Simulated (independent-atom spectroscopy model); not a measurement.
# Electron backscattering and penetration of Li₄Ti₃Nb₂Cr₃O₁₆

Material: Li₄Ti₃Nb₂Cr₃O₁₆, density 4.216 g/cm³ (from a DFT-relaxed cell). Monte Carlo simulation with 6000 electron tracks, free-atom Dirac elastic cross sections and the Joy-Luo stopping power; no straggling, secondaries or channelling.

Beam tilt 45° from the normal.

```
beam (keV)  backscatter coefficient  mean exit energy / beam energy  depth holding 99 % of tracks (nm)  median deposition depth (nm)  radius holding 90 % of exits (nm)
         2                     0.31                            0.67                                 47                            13                                 30
        10                     0.32                            0.69                                610                           180                                400
        30                     0.33                            0.70                               4000                          1200                               2600
```

Run: 1.2 s of CPU time on 1 thread of Intel(R) Xeon(R) Processor @ 2.60GHz (shared host), peak memory 0.87 GiB.
